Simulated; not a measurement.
Co:
```xyz
2
Lattice="2.4684 0.0000 0.0000 -1.2342 2.1377 0.0000 0.0000 0.0000 4.0194" Properties=species:S:1:pos:R:3 pbc="T T T"
Co     0.0000     1.4251     1.0049
Co     1.2342     0.7126     3.0146
```
The run started spin-polarised and ended ferromagnetic.

Relaxed with r²SCAN. Special points in fractions of this cell's reciprocal vectors: Γ (0.000, 0.000, 0.000); M (0.500, 0.000, 0.000); K (0.333, 0.333, 0.000); A (0.000, 0.000, 0.500); L (0.500, 0.000, 0.500); H (0.333, 0.333, 0.500).

Problem. List the band energies nearest the Fermi level at these points for r²SCAN in a plane-wave PAW code.

Solution. In eV from the Fermi level; about four levels below and three above (degenerate sets whole), none deeper than 8.9 eV; … stands for higher levels left out; points with the same levels are listed once.

```csv
k,below,above
Γ ↑,-2.73 -2.73 -1.61 -1.61 -0.40,…
M ↑,-2.96 -1.42 -1.39 -1.27,0.93 3.15 …
K ↑,-2.70 -1.68 -1.68 -1.63,4.36 …
A ↑,-1.93 -1.93 -1.93 -1.93,…
L ↑,-1.76 -1.76 -1.33 -1.33,1.40 1.40 …
H ↑,-2.69 -2.69 -1.51 -1.51,5.73 5.73 …
Γ ↓,-0.93 -0.93 -0.53 -0.53,0.02 0.02 1.33 1.33
M ↓,-2.44 -1.13 -1.03 -0.67,1.46 1.61 1.63
K ↓,-3.12 -1.45 -1.45 -0.31,1.09 1.09 1.32
A ↓,-0.98 -0.98 -0.98 -0.98,0.96 0.96 0.96 0.96
L ↓,-2.64 -2.64 -0.05 -0.05,0.11 0.11 1.56 1.56
H ↓,-2.07 -2.07 -0.08 -0.08,1.31 1.31 6.47 6.47
```

Space group P6_3/mmc (hcp (Mg type)). The r²SCAN relaxation kept the symmetry of its start. The final state is ferromagnetic, chosen from 5 collinear starts compared on coarse meshes (ties went to the first, and starts can fall back to one state), not a proven ground state. Textbook magnetic order: ferromagnetic. Other orbital occupations within this spin state were not tried. For itinerant 3d metals, meta-GGAs of the SCAN family and hybrids are commonly reported to give too large moments.

Potentials: the earlier of the program's two PAW sets. The files were generated under PBE; for other functionals the program regenerates the frozen cores, and for LDA and PBEsol the local potential too.
